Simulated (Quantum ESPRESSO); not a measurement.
**CdBr2 (R-3m) under strain**

```
CELL_PARAMETERS angstrom
      2.01112     1.16112     6.49051
     -2.01112     1.16112     6.49051
      0.00000    -2.32224     6.49051
ATOMIC_POSITIONS crystal
  Cd 0.00000 0.00000 0.00000
  Br 0.74691 0.74691 0.74691
  Br 0.25309 0.25309 0.25309
```
The geometry is a computed Materials Project entry, not a measured one. It is CdBr2 in R-3m; whether this form has been observed was not checked. Stability against distortions was not tested.

Isotropic strain: all lattice vectors are scaled together, so the volume changes by about three times as much; fractional positions kept.

Method: field gradients by the PAW reconstruction of the field gradient on a scalar-relativistic PBE ground state (a modified build of Quantum ESPRESSO, JTH datasets), 20 Ha, k-mesh 7×7×7 through Γ. Values are those of the named site's first atom. Cores are frozen. Against all-electron runs on small test molecules, this scheme's |Vzz| missed by −5 % on Br. Cd had no test against all-electron runs.

```
lattice scale factor  Vzz Cd (a.u.)  Vzz Br (a.u.)
--------------------  -------------  -------------
0.98                          0.117         -0.514
1                             0.111         -0.495
1.02                          0.105         -0.475
```
